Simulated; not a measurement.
How far is this ScSiS₃ from the hull?

Method: DFT PBE, scalar-relativistic, plane waves, PAW. All cells share a 420 eV cutoff and Γ-centred k meshes spaced at most about 0.3 Å⁻¹ (about 0.25 or finer for metals, 2π included). No spin polarisation.

The zero of energy is the elements' standard structures at the same level; no fitted shifts are applied.

Temperature and zero-point effects are left out. Weakly bound directions are ill-defined at this level, which has no dispersion term (ScSiS3 P3m1, SiS2 Ibam). In ScSiS3 P3m1 an odd number of electrons in the primitive cell allows no gap without spin; a larger cell or a magnetic state could open one. A magnetic state wasn't ruled out in cells without spin, among them ScSiS3 P3m1. The reference form of S is held partly by dispersion forces, which this level lacks.

The competitors are the elements and 7 reference phases of this chemical system (from databases or known types: Sc2S3, Sc5Si3, ScS, ScSi, ScSi2, SiS2, SiS4), relaxed at the same level; other known phases may be missing.

The candidate was reached from: random cell.

```cif
data_structure
_symmetry_space_group_name_H-M 'P3m1'
_symmetry_Int_Tables_number 156
_cell_length_a 6.8450
_cell_length_b 6.8450
_cell_length_c 5.5097
_cell_angle_alpha 90.000
_cell_angle_beta 90.000
_cell_angle_gamma 120.000
_cell_volume 223.57
loop_
_atom_site_label
_atom_site_type_symbol
_atom_site_symmetry_multiplicity
_atom_site_Wyckoff_symbol
_atom_site_fract_x
_atom_site_fract_y
_atom_site_fract_z
_atom_site_occupancy
Sc1 Sc 1 b 0.33333 0.66667 0.28479 1
Si1 Si 1 b 0.33333 0.66667 0.80180 1
S1 S 3 d 0.17354 0.82646 0.00772 1
```

Question: Where does it stand against these competitors?

Answer: Not stable. Its formation energy is -0.496 eV/atom. The lowest competing mixture at this composition is this:

| phase | space group | source | share of atoms | ΔE_f (eV/atom) |
| --- | --- | --- | --- | --- |
| Si | - | element | 0.0500 | -0.0007 |
| Sc2S3 | Fddd (No. 70) | Materials Project | 0.5000 | -1.936 |
| SiS2 | Ibam (No. 72) | Materials Project | 0.4500 | -0.683 |

The lowest database cell of Si (-0.0007) lies slightly below the reference, hence the non-zero entry.

The mixture lies at -1.275 eV/atom, and the candidate lies 0.78 eV/atom above it. The candidate matches no cell in the subsets of the Crystallography Open Database and the Materials Project at hand. A phase this far over the hull is unlikely to be made.
